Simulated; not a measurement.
NbIr:
```yaml
crystal:
  lattice:
    - [2.84021, 0.00000, 0.00000]
    - [0.00000, 2.84021, 0.00000]
    - [0.00000, 0.00000, 3.85722]
  atoms:
    - { symbol: Ir, position: [0.00000, 0.00000, 0.00000] }
    - { symbol: Nb, position: [0.50000, 0.50000, 0.50000] }
```

Relaxed with PBEsol. Special points in fractions of this cell's reciprocal vectors: Γ (0.000, 0.000, 0.000); X (0.000, 0.500, 0.000); M (0.500, 0.500, 0.000); Z (0.000, 0.000, 0.500); R (0.000, 0.500, 0.500); A (0.500, 0.500, 0.500).

Problem. List the band energies nearest the Fermi level at these points for the unnamed program at the PBEsol with spin–orbit coupling level (PAW).

Solution. In eV from the Fermi level; about four levels below and three above (degenerate sets whole), none deeper than 8.9 eV; points with the same levels are listed once.

```
k                    below                above
-  -----------------------  -------------------
Γ  -1.04 -1.04 -0.13 -0.13  1.54 1.54 3.64 3.64
X  -1.60 -1.60 -0.90 -0.90  1.15 1.15 2.71 2.71
M  -5.49 -5.49 -5.28 -5.28  1.37 1.37 2.03 2.03
Z  -1.23 -1.23 -1.17 -1.17  0.10 0.10 0.84 0.84
R  -2.13 -2.13 -0.49 -0.49  0.27 0.27 1.33 1.33
A  -1.97 -1.97 -1.25 -1.25  1.47 1.47 2.50 2.50
```

Space group P4/mmm (L1₀ or tetragonal B2). The workflow started from an entry of the Crystallography Open Database (COD). Its standing as an ambient phase is unchecked. The PBEsol relaxation kept the symmetry of its start; its stability against distortions is not shown here. No spin polarisation was allowed.

Potentials: the later of the program's two PAW sets.
